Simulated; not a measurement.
input.yaml

```yaml
crystal:
  lattice:
    - [5.2741420282, 0.0, 0.0]
    - [0.0, 1.8830551253, 8.5550940318]
    - [0.0, -1.8830551253, 8.5550940318]
  atoms:
    - { symbol: Ca, position: [0.0, 0.6948839222, 0.6948839222] }
    - { symbol: Ca, position: [0.5, 0.8418527491, 0.8418527491] }
    - { symbol: Ca, position: [0.5, 0.5470398306, 0.5470398306] }
    - { symbol: Zn, position: [0.0, 0.0174143465, 0.0174143465] }
    - { symbol: Zn, position: [0.0, 0.3410163592, 0.3410163592] }
    - { symbol: Zn, position: [0.5, 0.2244587923, 0.2244587923] }
basis:
  ecutwfc: 420
kpoints:
  mp_grid: { grid: [8, 10, 10] }
hamiltonian:
  xc: pbe
scf:
  occupations: { method: gaussian, width: 0.1 }
output:
  forces: true
  stress: true
  eigenvalues: true
```

It can be run as
```bash
dft run input.yaml --threads 1 --pin off --backend cpu --events-out ev --progress --plain --runs-dir out  # memory cap (--max-ram) not shown
```

These are results of DFT PBE, scalar-relativistic, plane waves, PAW, not measurements.

Part of what the program printed, abridged:

```
Pseudopotentials: kind: paw
Pseudopotential: Ca, paw, valence charge 10, recommended cutoff 420 eV (normal)
Pseudopotential: Zn, paw, valence charge 12, recommended cutoff 420 eV (normal)
Functional definition: PBE
Crystal: 6 atoms, lattice volume = 169.930 Å³
Basis set: ecut = 420 eV, 3315 PW (Γ), FFT grids on a1, a2−a3, a3, exchange–correlation on 72×54×120 points (8 copies of the dense FFT grid, shifted against one another)
Bands: 40, of which v1, the nominal top of the filled ones, is band 33 counted from 1 (32 counted from 0)
Symmetry: 4 space group operations
Space group: Amm2 (ITA 38), of the structure as read, at distance tolerance 5.5e-5 Å
k-points: 155 of 800 (time reversal used)
Initial density: superposition of atomic densities (neutral atoms: chi_scale 0, normalization atom), corrected by the library's trained network
Initial wavefunctions: pseudopotential atomic-orbital guess
Functional: x = pbe(κ = 0.804, μ = 0.21951497), c = pbe(β = 0.06672455)
SCF iter   1: F=—  HF=-15408.081680 eV  |F-HF|=—  |Δ(HF+E_count)|=         —  Δρ=1.47e-3  dr2=2.12e-2  ethr=1.77e-3  ⟨swp⟩=10.0  Hψ=29667  notcnv=0
SCF iter   2: F=—  HF=-15408.081876 eV  |F-HF|=—  |Δ(HF+E_count)|=   1.96e-4  Δρ=9.20e-4  dr2=8.19e-3  ethr=3.21e-5  ⟨swp⟩=1.5  Hψ=7568  notcnv=0
SCF iter   3: F=—  HF=-15408.081186 eV  |F-HF|=—  |Δ(HF+E_count)|=   6.90e-4  Δρ=7.47e-4  dr2=8.26e-4  ethr=1.24e-5  ⟨swp⟩=2.0  Hψ=8349  notcnv=0
SCF iter   4: F=—  HF=-15408.080843 eV  |F-HF|=—  |Δ(HF+E_count)|=   3.43e-4  Δρ=1.72e-4  dr2=7.99e-5  ethr=1.25e-6  ⟨swp⟩=2.0  Hψ=8339  notcnv=0
SCF iter   5: F=—  HF=-15408.080812 eV  |F-HF|=—  |Δ(HF+E_count)|=   3.05e-5  Δρ=6.89e-5  dr2=1.61e-5  ethr=1.21e-7  ⟨swp⟩=2.0  Hψ=7974  notcnv=0
SCF iter   6: F=—  HF=-15408.080815 eV  |F-HF|=—  |Δ(HF+E_count)|=   2.49e-6  Δρ=6.46e-5  dr2=5.15e-6  ethr=2.44e-8  ⟨swp⟩=2.0  Hψ=9189  notcnv=0
SCF iter   7: F=—  HF=-15408.080812 eV  |F-HF|=—  |Δ(HF+E_count)|=   2.70e-6  Δρ=1.54e-5  dr2=3.93e-7  ethr=7.80e-9  ⟨swp⟩=2.0  Hψ=8795  notcnv=0
SCF iter   8: F=-15408.080812 eV  HF=-15408.080812 eV  |F-HF|=1.51e-8  |Δ(HF+E_count)|=   1.38e-7  Δρ=6.48e-6  dr2=6.72e-8  ethr=1.52e-10  ⟨swp⟩=9.5  Hψ=27147  notcnv=0
SCF 1 converged in 8 iterations: F = -15408.080812 eV  dr2 = 6.72e-8
SCF converged after 8 iterations
Free energy (F): -15408.080812 eV
Harris-Foulkes:  -15408.080812 eV  (|F-HF|=1.51e-8)
Internal energy: -15408.060429 eV  (E = F + TS)
E sigma→0 (E₀):  -15408.070621 eV
Entropy (-TS):   -0.020383 eV (-3.397 meV/atom)
Fermi energy:    6.313184 eV
--- Per-component energies (eV) ---
  E_band       = -474.902353
  E_kinetic    = 1220.405224
  E_local      = -8225.324893  (includes V_loc(G=0)·N_el)
  E_nonlocal   = 2022.067190
  E_hartree    = 3270.312303
  E_xc         = -819.952142
  E_vxc        = -664.381664  (∫ρ·V_xc dr)
  E_paw        = -8048.803928  (= ΣΔE_a)
  E_vpaw       = -1368.300660  (= ΣTr[D̂ρ^β])
  E_aug_tail   = -0.001120  (compensation charges beyond the density's cutoff)
  E_ewald      = -4826.763063
  E_smearing   = -0.020383  (= −TS)
--- Forces (eV/Å), atoms counted from 1 ---
  atom   1  Ca     0.00000000     0.00000000    -0.17363836
  atom   2  Ca     0.00000000     0.00000000     1.41247114
  atom   3  Ca     0.00000000     0.00000000    -0.00843925
  atom   4  Zn     0.00000000     0.00000000    -0.20177250
  atom   5  Zn     0.00000000     0.00000000     0.25605109
  atom   6  Zn     0.00000000     0.00000000    -1.28483162
--- Stress (GPa, compression-positive) ---
       -2.333561       0.000000       0.000000
        0.000000      -0.257842       0.000000
        0.000000       0.000000      -1.021698
  P = ⅓ Tr σ = -1.2044 GPa (-12.044 kbar)
--- Band table (eV; the first three rows and the last of 155) ---
  k-point 0: bands = ["-35.5772", "-35.1996", "-34.9267", "-16.5907", "-16.5718", "-16.5035", "-16.2408", "-16.1994", "-16.1617", "-15.9971", "-15.9370", "-15.9143", "-0.8347", "-0.7706", "-0.7512", "-0.7472", "-0.7050", "-0.6372", "-0.5840", "-0.5606", "-0.5561", "-0.5476", "-0.5320", "-0.5197", "-0.5120", "-0.4695", "-0.4422", "0.1428", "1.9105", "2.6040", "5.4947", "5.9563", "6.7533", "6.9905", "7.3539", "7.4907", "7.9654", "8.1297", "8.8863", "9.0064"]
  k-point 1: bands = ["-35.5765", "-35.1989", "-34.9259", "-16.5896", "-16.5707", "-16.5139", "-16.2395", "-16.1983", "-16.1725", "-15.9959", "-15.9357", "-15.9263", "-0.8232", "-0.7739", "-0.7504", "-0.7430", "-0.7093", "-0.6242", "-0.5779", "-0.5657", "-0.5597", "-0.5436", "-0.5336", "-0.5199", "-0.5067", "-0.4701", "-0.4484", "0.2570", "1.9678", "2.7297", "5.6044", "5.9504", "6.7637", "6.9937", "7.3729", "7.5284", "7.9203", "8.1256", "8.5262", "8.9645"]
  k-point 2: bands = ["-35.5747", "-35.1970", "-34.9238", "-16.5866", "-16.5678", "-16.5410", "-16.2361", "-16.2006", "-16.1952", "-15.9928", "-15.9573", "-15.9326", "-0.7960", "-0.7815", "-0.7484", "-0.7311", "-0.7203", "-0.5916", "-0.5788", "-0.5687", "-0.5659", "-0.5410", "-0.5341", "-0.5167", "-0.4926", "-0.4718", "-0.4606", "0.5942", "2.1585", "3.0807", "5.8784", "5.9313", "6.5851", "6.9844", "7.1760", "7.4288", "7.6457", "8.2137", "8.4165", "8.6253"]
  k-point 154: bands = ["-35.5771", "-35.1995", "-34.9267", "-16.5917", "-16.5772", "-16.5034", "-16.2395", "-16.2085", "-16.1616", "-15.9910", "-15.9399", "-15.9146", "-0.8186", "-0.7709", "-0.7438", "-0.7247", "-0.6925", "-0.6258", "-0.5719", "-0.5570", "-0.5530", "-0.5527", "-0.5371", "-0.5111", "-0.4996", "-0.4929", "-0.4445", "1.6301", "1.6376", "2.1792", "3.6041", "5.8316", "6.0768", "6.2106", "7.1523", "8.2527", "8.2884", "8.5006", "8.6408", "8.7496"]
```

Self-consistency was reached.

Time and hardware: the PBE single point behind this (6 atoms in its input) needed 1.7 min of wall time on one thread (processor not recorded). The program was a development build.
